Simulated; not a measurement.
YN (rock salt)

```
CELL_PARAMETERS angstrom
      0.00000     2.45292     2.45292
      2.45292     0.00000     2.45292
      2.45292     2.45292     0.00000
ATOMIC_POSITIONS crystal
  Y  0.00000 0.00000 0.00000
  N  0.50000 0.50000 0.50000
```

This relaxed cell (volume V₀) is scaled evenly in all directions, its shape held. Symmetry pins the atoms to their sites.

All values below come from PBE (plane waves to 420 eV, PAW, scalar-relativistic). k mesh 12×12×12 (Γ-centred), Fermi-Dirac smearing 0.05 eV. Compression counts positive. The relaxation of YN began in P3_121 and ended in this group. YN is run without spin polarisation. YN was relaxed with its symmetry unable to fall.

At one point of the scan the stress tensor (GPa) is:

```
   -8.2      0.0      0.0
    0.0     -8.2      0.0
    0.0      0.0     -8.2
```

**Question.** Which point is it?
(A) V/V₀ = 1.060
(B) V/V₀ = 1.030
(C) V/V₀ = 1.010
(D) V/V₀ = 1.050

**Answer.** A, V/V₀ = 1.060

(A scan under strain: stresses follow from slopes of the energy per volume, elastic moduli from its curvatures.)
